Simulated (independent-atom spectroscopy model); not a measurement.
# X-ray reflectivity of BaTiO₃ / SiO₂

Simulated: specular X-ray reflectivity by Parratt recursion with Névot-Croce roughness and Henke factors; no beam divergence or background; θ is the grazing angle of incidence, not 2θ. Photon energy 17479.3 eV; layers from the top.

```tsv
layer	density (g/cm³)	thickness (nm)	roughness of its top (nm)
BaTiO₃	5.4	40.4	0.7
SiO₂	2.2	substrate	0.19
```

(θ (°), log₁₀ R): (0.060, -0.01), (0.070, -0.01), (0.080, -0.02), (0.090, -0.02), (0.100, -0.02), (0.110, -0.03), (0.120, -0.04), (0.130, -0.05), (0.140, -0.09), (0.150, -0.45), (0.160, -0.61), (0.170, -0.95), (0.180, -1.51), (0.190, -1.06), (0.200, -1.38), (0.210, -2.27), (0.220, -1.60), (0.230, -1.52), (0.240, -1.99), (0.250, -2.69), (0.260, -1.99), (0.270, -1.88), (0.280, -2.24), (0.290, -3.17), (0.300, -2.47), (0.310, -2.20), (0.320, -2.37), (0.330, -3.09), (0.340, -3.19), (0.350, -2.58), (0.360, -2.52), (0.370, -2.89), (0.380, -3.98), (0.390, -3.15), (0.400, -2.79), (0.410, -2.87), (0.420, -3.42), (0.430, -4.30), (0.440, -3.25), (0.450, -3.02)

The reflectivity stays below one half from 0.15° on. Away from its ends the grid shows 7 minima deeper than 0.02 in log₁₀ R, and log₁₀ R is -3.0 at 0.45°.
